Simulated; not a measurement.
BaTiO₃:
```
BaTiO3
1.0
    3.97187     0.00000     0.00000
    0.00000     3.97187     0.00000
    0.00000     0.00000     4.11405
Ti Ba O
1 1 3
Direct
  0.50000   0.50000   0.45242
  0.00000   0.00000   0.93434
  0.50000   0.50000   0.89508
  0.50000   0.00000   0.41208
  0.00000   0.50000   0.41208
```

Relaxed with r²SCAN.

**Question.** Give charges and volumes of the independent atoms from Bader basins, plane-wave PAW r²SCAN.

**Answer.** 

| atom | Bader charge (e) | Bader volume (Å³) |
|---|---|---|
| Ti1 | +2.30 | 7.1 |
| Ba2 | +1.58 | 20.5 |
| O3 | -1.26 | 12.4 |
| O4 | -1.31 | 12.5 |

Space group P4mm. The cell was relaxed with r²SCAN under the symmetry of its start. At this level the phase is dynamically unstable (imaginary phonons). No spin polarisation was allowed. Scalar-relativistic: spin–orbit coupling is off unless named, which matters more the heavier the elements.

Potentials: the later of the program's two PAW sets.
